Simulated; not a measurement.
The relaxed structure here is a generated cell of MgB2: the first start was made by placing the elements on the sites of a structure type, and the end was not matched to a known phase here, so it may be hypothetical. Known forms of MgB2 include space group No. 191.

One stationary structure of MgB₂. These are PBEsol (plane waves to 420 eV, PAW, scalar-relativistic) values and carry that method's errors.

```cif
data_B2Mg
_chemical_formula_sum 'Mg1 B2'
_space_group_name_H-M_alt 'P 1'
_space_group_IT_number 1
_cell_length_a 4.57978
_cell_length_b 4.57978
_cell_length_c 4.57978
_cell_angle_alpha 146.172
_cell_angle_beta 146.172
_cell_angle_gamma 48.591
loop_
_space_group_symop_operation_xyz
  'x, y, z'
loop_
_atom_site_label
_atom_site_type_symbol
_atom_site_fract_x
_atom_site_fract_y
_atom_site_fract_z
_atom_site_occupancy
Mg1 Mg 0.00000 0.00000 0.00000 1
B1 B 0.28327 0.28327 0.00000 1
B2 B 0.71673 0.71673 0.00000 1
```

Problem. Determine the symmetry and give the standard cell with its independent sites.

Solution. Space group I4/mmm (No. 139); a = 2.6648 Å, b = 2.6648 Å, c = 8.3483 Å, α = 90.00°, β = 90.00°, γ = 90.00°

```tsv
atom	site	symmetry	x	y	z
Mg	2a	4/mmm	0.0000	0.0000	0.0000
B	4e	4mm	0.0000	0.0000	0.2833
```

This is the AFLOW prototype AB2_tI6_139_a_e (C11_b, as in Si2Mo).

Problem. Give the shortest distances between elements (the closest pairs, up to four, under 3.6 Å).

Solution. B–B 1.96 Å; B–Mg 2.36 Å; Mg–Mg 2.66 Å.

```yaml
volume_per_atom: 9.88 Å³
density: 2.57 g/cm³
band_gap: zero (metallic)
Density of states at the Fermi level: about 0.31 states/eV/atom (0.05 eV Fermi–Dirac broadening, 24×24×24 k-mesh)
```

No spin polarisation in the result.

The run could not lose the symmetry of its start: the end is stationary, and may be a saddle point rather than a minimum.
